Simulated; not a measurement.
Starting cell, hypothetical Rh (diamond):

```yaml
crystal:
  lattice:
    - [0.00000, 5.51310, 5.51310]
    - [2.75655, 0.00000, 2.75655]
    - [2.75655, 2.75655, 0.00000]
  atoms:
    - { symbol: Rh, position: [0.37500, 0.75000, 0.75000] }
    - { symbol: Rh, position: [0.87500, 0.75000, 0.75000] }
    - { symbol: Rh, position: [0.25000, 0.50000, 0.50000] }
    - { symbol: Rh, position: [0.75000, 0.50000, 0.50000] }
```

The atoms are displaced by Q × the pattern below (from a DFPT mode at L = (0.5, 0.0, 0.0), largest move 1; Q in Å), at fixed cell. (q is in reciprocal vectors of the primitive cell; the cell shown is doubled to hold the pattern.)

| atom | x | y | z |
|---|---|---|---|
| Rh1 | -0.577 | 0.577 | 0.577 |
| Rh2 | 0.577 | -0.577 | -0.577 |
| Rh3 | 0.577 | -0.577 | -0.577 |
| Rh4 | -0.577 | 0.577 | 0.577 |

These are PBE (plane waves to 420 eV, PAW, scalar-relativistic) values and carry that method's errors. k mesh 15×15×15 (Γ-centred), Fermi-Dirac smearing 0.05 eV. The energy includes the smearing's −TS. Stress and pressure are positive under compression. With partly filled bands, energies and forces of such displacements shift with the k mesh and the smearing. Rh is run without spin polarisation. Rh was placed on the diamond prototype; in this space group it isn't among the measured cells at hand, so it is a hypothetical phase, unless it forms under other conditions; the measured ambient cells at hand have space group No. 225. Rh was relaxed with its symmetry unable to fall. ΔE is measured from the undisplaced structure.

```tsv
Q (Å)	P (GPa)	ΔE (eV/cell)	−dE/dQ from forces (eV/Å)
-0.100	0.5	…	4.144
-0.083	0.3	0.155	3.589
-0.067	0.2	0.101	2.954
-0.050	0.1	…	2.262
-0.033	0.0	…	1.530
-0.017	0.0	0.006	0.772
0.000	0.0	0.000	0.000
0.017	0.0	0.006	-0.772
0.033	0.0	…	-1.530
0.050	0.1	…	-2.262
0.067	0.2	0.101	-2.954
0.083	0.3	0.155	-3.589
0.100	0.5	…	-4.144
```

Problem. Some entries are withheld; supply them.

Solution. 
- -0.100, ΔE (eV/cell): 0.220
- -0.050, ΔE (eV/cell): 0.057
- -0.033, ΔE (eV/cell): 0.026
- 0.033, ΔE (eV/cell): 0.026
- 0.050, ΔE (eV/cell): 0.057
- 0.100, ΔE (eV/cell): 0.220

(A displaced cell: forces are minus the slopes of the energy, force constants its curvatures, and phonons follow from these.)
